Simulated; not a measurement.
# TiTl2I6O18: field gradients at two levels of theory

Cell: a measured structure from the Crystallography Open Database (COD), its atoms then relaxed with PBE in this cell.

```cif
data_TiTl2I6O18
_symmetry_space_group_name_H-M 'R-3:H'
_symmetry_Int_Tables_number 148
_cell_length_a 11.4167
_cell_length_b 11.4167
_cell_length_c 11.3953
_cell_angle_alpha 90.000
_cell_angle_beta 90.000
_cell_angle_gamma 120.000
loop_
_atom_site_label
_atom_site_type_symbol
_atom_site_symmetry_multiplicity
_atom_site_Wyckoff_symbol
_atom_site_fract_x
_atom_site_fract_y
_atom_site_fract_z
Ti Ti 3 b 0.0000 0.0000 0.5000
Tl Tl 6 c 0.0000 0.0000 0.8310
I I 18 f 0.3153 0.0498 0.3896
O10 O 18 f 0.1542 0.0583 0.3941
O16 O 18 f 0.3770 0.1379 0.5307
O22 O 18 f 0.3986 0.1911 0.2873
```

One atom of each set is listed; the run and its k-mesh use a cell of 27 atoms with edges of 7.61, 7.61, 7.61 Å.

First run. Computed with an electronic-structure code: DFT, PBE, plane waves and PAW, scalar-relativistic, 420 eV cutoff, Γ-centred 3×3×3 k-points, Fermi–Dirac smearing 0.02 eV.

| site | V_zz (10²¹ V/m²) | η |
| --- | --- | --- |
| Ti | -0.81 | 0.00 |
| Tl | 3.14 | 0.00 |
| I | -51.1 | 0.32 |
| O10 | 12.41 | 0.10 |
| O16 | 13.58 | 0.13 |
| O22 | 15.38 | 0.19 |

Second run. The same atoms and settings, except that the functional is r2SCAN and the cutoff is 500 eV.

Task: What does the second run give?

Result: 

```csv
site,V_zz,η,change of V_zz
Ti,-0.81,0.00,0.00
Tl,3.05,0.00,-0.09
I,-54.6,0.35,-3.45
O10,13.01,0.11,+0.60
O16,14.39,0.12,+0.81
O22,16.16,0.18,+0.78
```

The largest change of V_zz is on I, from -51.1 to -54.6. In per cent, |V_zz| changes by +1 on Ti, -3 on Tl, +7 on I, +5 to +6 on O (all sites that start above 0.5).

Spin–orbit coupling is left out, which by the program's warning shifts gradients at and beside heavy atoms such as Tl by some per cent, and by up to a factor of two.
For the second run: The largest force is 0.9 eV/Å, so the atoms aren't at the calculated equilibrium and relaxing them would move these values. With these PAW files V_zz is typically within 2 to 3 % of all-electron values, but misses above 10 % occur on I.

Run times: of two timed runs behind this (inputs of 27 atoms), the shorter took 1.8 min of wall time and the longer 2.5 min, on 2 threads of Arm Neoverse N1. Launch command: `dft run input.yaml --threads 2 --pin off --max-ram 5120MiB --backend cpu --events-out ev --progress --plain --runs-dir out`. The hosts were shared, and the program was a development build.
